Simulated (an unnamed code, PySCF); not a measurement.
Problem. Find candidates with dipole moment 2.1 to 2.6 D (PBE0/def2-TZVP, PySCF); atomisation energy 780 to 1100 kcal/mol (CCSD(T)/CBS(cc-pVTZ,cc-pVQZ) + [CCSDT(Q) - CCSD(T)]/cc-pVDZ + core + X2C, the unnamed code); mean static polarisability 38 to 56 bohr³ (PBE/def2-TZVP, PySCF).

Solution. Several could match; the one computed here: 

```tsv
substance	dipole moment	atomisation energy	mean static polarisability	conditions
C3H4N2 (SMILES c1cn[nH]c1)	2.29 D	940.8 kcal/mol	46.1 bohr³	gas phase, geometry B3LYP-D3(BJ)/def2-SVP for dipole moment and polarisability; atomisation energy at the B3LYP-D3(BJ)/def2-TZVP geometry, electronic, to ground-state atoms. No spin-orbit coupling
```

Stability and synthesis are not judged here.
